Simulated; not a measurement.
Question: LaNiO3 in space group R-3c (No. 167; La on 6a, Ni on 6b, O on 18e) is relaxed with the unnamed program at the PBEsol level (PAW). What lattice parameters of the conventional cell result?

Answer: a = 5.408 Å, c = 12.949 Å.

Question: Give the free coordinates with the occupied sites.

Answer: In one choice of origin and axes:

```json
[
 {"atom": "La", "site": "6a", "symmetry": "32", "x": "0.0000", "y": "0.0000", "z": "0.2500"},
 {"atom": "Ni", "site": "6b", "symmetry": "-3.", "x": "0.0000", "y": "0.0000", "z": "0.0000"},
 {"atom": "O", "site": "18e", "symmetry": ".2", "x": "0.5479", "y": "0.5479", "z": "0.2500"}
]
```

Question: Is it a metal or does it have a gap at this level?

Answer: No gap at this level.

The first step of the workflow began from a Materials Project structure, measured or hypothetical; the Crystallography Open Database files this formula in space group No. 167, but the cells were not matched. Whether it is the stable phase at ambient conditions was not checked. The cell was relaxed with PBEsol under the symmetry of its start; of distortions, only those at the zone centre were tested. The workflow began spin-polarised and lost its moments. No Hubbard U is applied. The compound may be a true metal, but semilocal functionals without U, or a wrong spin order, can also close a gap. Scalar-relativistic: spin–orbit coupling is off unless named, which matters more the heavier the elements.

Potentials: the earlier of the program's two PAW sets. The files were generated under PBE; for other functionals the program regenerates the frozen cores, and for LDA and PBEsol the local potential too.
